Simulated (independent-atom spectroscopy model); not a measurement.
Simulated: specular X-ray reflectivity by Parratt recursion with Névot-Croce roughness and Henke factors; no beam divergence or background; θ is the grazing angle of incidence, not 2θ. Photon energy 10000 eV (λ = 1.2398 Å).

Q: A film of Cr lies on GaN (density 6.15 g/cm³, roughness 0.14 nm). What thickness, density and surface roughness give this curve?

(θ (°), log₁₀ R): (0.080, -0.02), (0.110, -0.03), (0.140, -0.04), (0.170, -0.05), (0.200, -0.06), (0.230, -0.09), (0.260, -0.14), (0.290, -0.41), (0.320, -0.90), (0.350, -1.19), (0.380, -1.51), (0.410, -1.56), (0.440, -1.91), (0.470, -2.02), (0.500, -2.04), (0.530, -2.35), (0.560, -2.49), (0.590, -2.44), (0.620, -2.65), (0.650, -2.92), (0.680, -2.83), (0.710, -2.89), (0.740, -3.22), (0.770, -3.27), (0.800, -3.17), (0.830, -3.37), (0.860, -3.69), (0.890, -3.55), (0.920, -3.53), (0.950, -3.87), (0.980, -4.04), (1.010, -3.82), (1.040, -3.92), (1.070, -4.37), (1.100, -4.30), (1.130, -4.11), (1.160, -4.35), (1.190, -4.84), (1.220, -4.52), (1.250, -4.42), (1.280, -4.82), (1.310, -5.21), (1.340, -4.74), (1.370, -4.76), (1.400, -5.37), (1.430, -5.43), (1.460, -4.97), (1.490, -5.13), (1.520, -6.07), (1.550, -5.57)

A: The curve was made with thickness 30.9 nm, density 6.34 g/cm³ and roughness 0.67 nm. In a fit the fringe spacing fixes the thickness, the fringe contrast, and the critical angle where the film's is the higher one, the density, and the decay at high angle the roughness. Three successive clear minima on this grid, from 1.31° to 1.52°, give λ/(2Δsin θ) ≈ 34 nm without a refraction correction.
